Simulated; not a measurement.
**NiAs-type AcSb**

Level of theory: DFT, PBEsol, scalar-relativistic, no spin polarisation; plane waves to 600 eV with PAW datasets, Γ-centred 8×8×4 mesh, 0.05 eV Gaussian smearing; PAW files: the program's generated set soft_2.

```yaml
crystal:
  lattice:
    - [4.66642, 0.00000, 0.00000]
    - [-2.33321, 4.04124, 0.00000]
    - [0.00000, 0.00000, 8.20274]
  atoms:
    - { symbol: Ac, position: [0.00000, 0.00000, 0.00000] }
    - { symbol: Ac, position: [0.00000, 0.00000, 0.50000] }
    - { symbol: Sb, position: [0.33333, 0.66667, 0.25000] }
    - { symbol: Sb, position: [0.66667, 0.33333, 0.75000] }
```

The structure was built from a prototype; whether the compound forms in it isn't claimed.

The cell has space group P6_3/mmc (read at 0.01 Å). In it the stress is -0.03, -0.03, 0.05, 0.00, 0.00, 0.00 GPa, so the shape isn't fully relaxed, and the largest force component 0.000 eV/Å. Each change below starts from this cell, without further relaxation. Stress is in GPa, positive in compression, in the order xx, yy, zz, yz, xz, xy; energies are counted from the cell above and are free energies with the smearing's entropy, which match forces and stress in a metal.

Question: One atom was moved along a Cartesian axis, and these forces appeared. Which atom, and about how far?
| atom | Fx (eV/Å) | Fy | Fz |
| --- | --- | --- | --- |
| Ac1 | 0.000 | 0.000 | -0.334 |
| Ac2 | 0.000 | 0.000 | 0.179 |
| Sb3 | 0.000 | 0.000 | 0.080 |
| Sb4 | 0.000 | 0.000 | 0.074 |

Answer: Atom 1 (Ac) is moved by 0.05 Å along z; the energy changes by 8.4 meV per cell.

Question: A single strain component, atoms carried along, gave the stress -0.02, -0.02, 0.06, 0.35, 0.00, 0.00. Which component, and about how large?

Answer: An engineering strain of -1 % in yz; the energy changes by 1.7 meV per cell.

No spin–orbit coupling, a notable omission for heavy elements.

Cost: 3 timed runs behind this (PBEsol single point; inputs of 4 atoms) took 15 to 35 s of wall time each, on 4 threads of Arm Neoverse V1. Launch command: `dft run input.yaml --threads 4 --pin off --max-ram 4096MiB --backend cpu --events-out ev --progress --plain --runs-dir out`. The hosts were shared, so the times are rough. The program was a development build.
